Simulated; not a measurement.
A starting guess for Y:

```xyz
1
Lattice="-2.0222 2.0222 2.0222 2.0222 -2.0222 2.0222 2.0222 2.0222 -2.0222" Properties=species:S:1:pos:R:3 pbc="T T T"
Y      0.0000     0.0000     0.0000
```

**Question.** What pressure does r²SCAN (plane waves, PAW) find here?

**Answer.** 0.6 GPa.

**Question.** Cell and atoms are relaxed under the start's symmetry. What changes?

**Answer.** The volume grows by 1.6 % and the energy changes by -1 meV/atom; space group Im-3m. Structure at the end of this first relaxation, on an 11×11×11 k-mesh:
```xyz
1
Lattice="-2.0330 2.0330 2.0330 2.0330 -2.0330 2.0330 2.0330 2.0330 -2.0330" Properties=species:S:1:pos:R:3 pbc="T T T"
Y      0.0000     0.0000     0.0000
```

The starting cell was typed in or built on a structure type. This is body-centred cubic yttrium, the metal's high-temperature phase, not the one usual at ambient conditions (space group No. 194). Symmetry was held in the r²SCAN relaxation; its stability against distortions is not shown here. The run is not spin-polarised.

Potentials: the later of the program's two PAW sets.
